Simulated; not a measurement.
Given:

ScAu:
Space group Pm-3m (No. 221); a = b = c = 3.406 Å, α = β = γ = 90.00°

```json
[
 {"atom": "Sc", "site": "1b", "symmetry": "m-3m", "x": "0.5000", "y": "0.5000", "z": "0.5000"},
 {"atom": "Au", "site": "1a", "symmetry": "m-3m", "x": "0.0000", "y": "0.0000", "z": "0.0000"}
]
```

This is the PBE-relaxed structure.

Problem. All from PBE in a plane-wave PAW code, unless another level is named. Estimate the density of states at the Fermi level.

Solution. 0.73 states/eV per atom (mean over ±0.08 eV).

Problem. And the formation energy from the elements (no fitted shifts)?

Solution. -0.82 eV/atom.

The first step of the workflow began from a Materials Project structure, measured or hypothetical; the Crystallography Open Database files this formula in space group No. 221, but the cells were not matched. Whether it is the stable phase at ambient conditions was not checked. The PBE relaxation kept the symmetry of its start; whether a distortion lowers the energy is not shown. The run is not spin-polarised. The references are the lowest solids computed at this level, not always the standard phases. Scalar-relativistic: spin–orbit coupling is off unless named, which matters more the heavier the elements.

Potentials: the later of the program's two PAW sets.
